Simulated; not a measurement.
Ir3W:
```cif
data_Ir3W
_chemical_formula_sum 'Ir3 W1'
_space_group_name_H-M_alt 'Pm-3m'
_space_group_IT_number 221
_space_group_name_Hall '-P 4 2 3'
_cell_length_a 3.85588
_cell_length_b 3.85588
_cell_length_c 3.85588
_cell_angle_alpha 90.000
_cell_angle_beta 90.000
_cell_angle_gamma 90.000
loop_
_atom_site_label
_atom_site_type_symbol
_atom_site_symmetry_multiplicity
_atom_site_Wyckoff_symbol
_atom_site_fract_x
_atom_site_fract_y
_atom_site_fract_z
_atom_site_occupancy
Ir1 Ir 3 c 0.00000 0.50000 0.50000 1
W1 W 1 a 0.00000 0.00000 0.00000 1
```

Relaxed with PBEsol.

Decompose the optical modes at the zone centre into irreducible representations, and say which are infrared and Raman allowed.

Point group m-3m: Γ_opt = 2T1u + T2u. Infrared: T1u. Raman: none.

Assign frequencies (DFPT, plane-wave PAW PBEsol).

T1u 111, T2u 121, T1u 169 cm⁻¹.

The cell is a constructed one: a structure type filled with these elements; neither database checked (COD, Materials Project) lists it. COD files the formula under space group No. 194. Whether it is the stable phase at ambient conditions was not checked. The cell was relaxed with PBEsol under the symmetry of its start; whether a distortion lowers the energy is not shown. No spin polarisation was allowed. As this level gives no gap, phonon frequencies hold no LO–TO term and depend on the k-mesh and smearing (Fermi–Dirac, 0.1 eV here). Spin–orbit coupling is left out wherever it is not named.

Potentials: the earlier of the program's two PAW sets. The files were generated under PBE; for other functionals the program regenerates the frozen cores, and for LDA and PBEsol the local potential too.
